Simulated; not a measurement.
InP in space group P6_3mc (No. 186; In on 2b, P on 2b, In on 2a, P on 2a) at seven volumes, r²SCAN (plane waves, PAW), shape and atoms relaxed at each. One row is withheld.

| V (Å³/atom) | P (GPa) | gap on the k-mesh (eV) |
|---|---|---|
| 23.445 | 7.95 | 1.61 |
| 24.218 | 4.85 | 1.43 |
| 24.991 | 2.23 | 1.24 |
| 25.764 | 0.00 | 1.06 |
| 26.536 | ? | ? |
| 27.309 | -3.48 | 0.71 |
| 28.082 | -4.82 | 0.55 |

### Question
Fit the shown pressures and predict the withheld one.

### Answer
Third-order Birch–Murnaghan: P = (3/2)B₀(x^(7/2) − x^(5/2))[1 + (3/4)(B′ − 4)(x − 1)] with x = (V₀/V)^(2/3). Least squares on the six rows gives V₀ = 25.765 Å³/atom, B₀ = 68.05 GPa, B′ = 4.52. At V = 26.536, x = 0.9805 and P = -1.88 GPa. The run itself gave -1.88 GPa.

### Question
Do the same for the gap.

### Answer
A parabola in y = ln(V/V₀) gives E_g = 1.06 + (-5.9)y + (-1)y² eV; at y = 0.0295 that is 0.89 eV. The run gave 0.88 eV.

The start of the workflow was typed in or built on a structure type; the Crystallography Open Database copy checked does not list it. It is not the phase usual at ambient conditions (space group No. 216). The r²SCAN relaxation kept the symmetry of its start; its stability against distortions is not shown here. Scalar-relativistic: spin–orbit coupling is off unless named, which matters more the heavier the elements.

Potentials: the earlier of the program's two PAW sets. The files were generated under PBE; for other functionals the program regenerates the frozen cores, and for LDA and PBEsol the local potential too.
